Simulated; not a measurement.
LaH₂ (fluorite, Fm-3m) under volume change, PBE in a plane-wave PAW code, scaled uniformly.

| V (Å³/atom) | E − E(relaxed) (meV/atom) | P (GPa) |
|---|---|---|
| 13.757 | 27.4 | 6.95 |
| 14.210 | 11.6 | 4.30 |
| 14.664 | 2.8 | 2.00 |
| 15.117 | 0.0 | 0.00 |
| 15.571 | 2.5 | -1.74 |
| 16.024 | 9.6 | -3.25 |
| 16.478 | 20.7 | -4.56 |

### Question
What does a third-order Birch–Murnaghan fit give for V₀, B₀ and B′?

### Answer
V₀ = 15.12 Å³/atom, B₀ = 62.0 GPa, B′ = 3.7.

The workflow started from an entry of the Crystallography Open Database (COD). Whether it is the stable phase at ambient conditions was not checked. The cell was relaxed with PBE under the symmetry of its start; its stability against distortions is not shown here. Spin–orbit coupling is left out wherever it is not named.

Potentials: the later of the program's two PAW sets.
